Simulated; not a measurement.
GaS in space group P6_3/mmc (No. 194; Ga on 4f, S on 4f), DFT-LDA with PAW potentials, all energies at zero smearing, with the estimated change up to a 700 eV cutoff added, with one set of potentials and settings (totals compare only within such a set). Cell of 8 atoms (4 Ga, 4 S): -18311.269 eV.

| element | reference phase | E (eV/atom) |
|---|---|---|
| Ga | Cmce, 4 atoms in the cell | -3706.9815 |
| S | Fddd, 32 atoms in the cell | -869.4931 |

Formation energy per atom, worked out: (-18311.269 − 4×(-3706.9815) − 4×(-869.4931))/8 = -0.671 eV/atom (-65 kJ per mol of atoms), at 0 K, without zero-point energy or fitted corrections.

The cell was relaxed with LDA under the symmetry of its start. A crystal of weakly bound layers computed without a dispersion correction: the cell and the soft elastic constants depend strongly on that. The references are the lowest solids computed at this level, not always the standard phases.

Potentials: the later of the program's two PAW sets.
